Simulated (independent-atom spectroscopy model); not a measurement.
## X-ray fluorescence of NdSi

Material: NdSi, density 5.918 g/cm³ (from a DFT-relaxed cell). Calculated with the Sherman equation for a thick sample under monochromatic light: primary fluorescence only, ideal detector. Only a fixed set of main lines is modelled (Kα, Kβ; from Sc Lℓ, Lη, Lα, Lβ1-4,6,15, Lγ1-3; from Gd Mα and Mβ, which are rough), and Siegbahn partners within 80 eV are merged at their weighted mean. Lines under 1 keV or 0.3 % are left out.

Conditions: 22.163 keV photons, incidence 45°, take-off 45° from the surface.

```
energy (keV)  assignment  relative intensity  depth (μm)
       4.633       Nd Lℓ                 3.0         3.1
       5.146       Nd Lη                 1.6         4.0
       5.228    Nd Lα1,2               100.0         4.1
       5.722      Nd Lβ1                74.1         5.1
       5.723      Nd Lβ4                17.0         5.1
       5.829      Nd Lβ3                26.4         5.3
       5.893      Nd Lβ6                 1.2         5.5
       6.090   Nd Lβ2,15                23.4         5.9
       6.604      Nd Lγ1                 7.4         3.0
       6.894    Nd Lγ2,3                 5.0         2.5
```

The depth is the 1/e sampling depth of each line in this geometry.

No peak is listed for Si: its lines are not excited, lie outside the range or fall under the cut.
